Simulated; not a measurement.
Consider the following.

TePb2S:
```
TePb2S
1.0
    4.38972     0.00000     0.00000
    0.00000     4.38972     0.00000
    0.00000     0.00000     6.21042
Te Pb S
1 2 1
Direct
  0.50000   0.50000   0.00000
  0.00000   0.00000   0.00000
  0.50000   0.50000   0.50000
  0.00000   0.00000   0.50000
```

This is the PBEsol-relaxed structure.

### Question
All from the unnamed program at the PBEsol level (PAW), unless another level is named. Give the electronic character.

### Answer
no gap, with almost no states at the Fermi level (zero-gap or semimetallic).

### Question
Predict the gap with spin–orbit coupling.

### Answer
about 0.11 eV on the mesh and path.

### Question
Give the formation energy from the elements (no fitted shifts).

### Answer
-0.36 eV/atom.

### Question
Next, the HSE06 gap on the PBEsol cell?

### Answer
0.27 eV (a hybrid on a coarse mesh can open a false gap in a semimetal).

Space group P4/mmm. The workflow started from a Materials Project entry (that database holds measured and hypothetical structures alike); the Crystallography Open Database copy checked does not list it. With Te and S taken as one species the cell has the higher symmetry Fm-3m, so it may be an ordered model of a mixed-site phase. Whether it is the stable phase at ambient conditions was not checked. The PBEsol relaxation kept the symmetry of its start. At this level the phase is dynamically unstable (imaginary phonons). The references are the lowest solids computed at this level, not always the standard phases. Scalar-relativistic: spin–orbit coupling is off unless named, which matters more the heavier the elements.

Potentials: the later of the program's two PAW sets.
